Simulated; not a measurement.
Polymorphs of VBiO4, each relaxed with plane-wave PAW LDA:

A: C2
a = 7.5153 Å, b = 5.2210 Å, c = 5.1353 Å, α = γ = 90.00°, β = 124.20°

| atom | site | symmetry | x | y | z |
|---|---|---|---|---|---|
| V | 2a | 2 | 0.0000 | 0.3639 | 0.0000 |
| Bi | 2b | 2 | 0.5000 | 0.4068 | 0.5000 |
| O | 4c | 1 | 0.1356 | 0.1888 | 0.3446 |
| O | 4c | 1 | 0.1925 | 0.5509 | 0.0283 |

B: I4_1/a
a = 5.063 Å, b = 5.063 Å, c = 11.431 Å, α = 90.00°, β = 90.00°, γ = 90.00°

| atom | site | symmetry | x | y | z |
|---|---|---|---|---|---|
| V | 4b | -4.. | 0.0000 | 0.0000 | 0.5000 |
| Bi | 4a | -4.. | 0.0000 | 0.0000 | 0.0000 |
| O | 16f | 1 | 0.2507 | 0.3592 | 0.0798 |

**Question.** Order them by energy per atom at 0 K (lowest first) at the level LDA.

**Answer.** B (+0 meV/atom), A (+89 meV/atom)

**Question.** Give each one's gap.

**Answer.** A 2.72 eV; B 2.02 eV.

Neither is the usual ambient phase, which is a monoclinic distortion of B (clinobisvanite); B is the tetragonal scheelite form that it turns into on heating. All cells were relaxed under the symmetry of their starts (and spin orders); stability against distortions was not tested throughout. Rows with no word on spin ran without spin polarisation. Spin–orbit coupling is left out wherever it is not named.

Energies hold the estimated change up to a 700 eV cutoff; steps of a few meV lie near the error of the meshes.

Potentials: the later of the program's two PAW sets.
